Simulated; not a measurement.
The cell whose phonons are given is a generated cell of CdAu: the first start was made by placing the elements on the sites of a structure type, and the end was not matched to a known phase here, so it may be hypothetical.

Phonons of a relaxed structure of CdAu by density-functional perturbation theory (low response-accuracy setting, no LO–TO term) at the zone centre. Calculation: PBE (plane waves to 420 eV, PAW, scalar-relativistic). Γ-centred k-mesh 10×10×4, Fermi–Dirac smearing 0.05 eV. The values are rounded to 5 cm⁻¹; in metals and narrow-gap cells they move by 10 % and more with mesh and smearing.

```
CELL_PARAMETERS angstrom
      4.41263     0.00000     0.00000
     -2.20632     3.82145     0.00000
      0.00000     0.00000    14.97281
ATOMIC_POSITIONS crystal
  Cd 0.00000 0.00000 0.49759
  Cd 0.00000 0.00000 0.99759
  Cd 0.66667 0.33333 0.24760
  Cd 0.33333 0.66667 0.74760
  Au 0.00000 0.00000 0.31542
  Au 0.00000 0.00000 0.81542
  Au 0.66667 0.33333 0.06503
  Au 0.33333 0.66667 0.56503
```

Space group P6₃mc (No. 186), AFLOW prototype AB_hP8_186_ab_ab (B5, as in SiC).

| q | wavenumbers (cm⁻¹; i marks imaginary) |
|---|---|
| Γ | 15i (×2), 10i (×4), 0 (×3), 45 (×2), 70, 120 (×10), 125 (×2) |

Weak imaginary modes at Γ (15i cm⁻¹); so soft a mode may come from the coarse k-mesh, and no lower structure confirms it here.

No spin polarisation in the result.
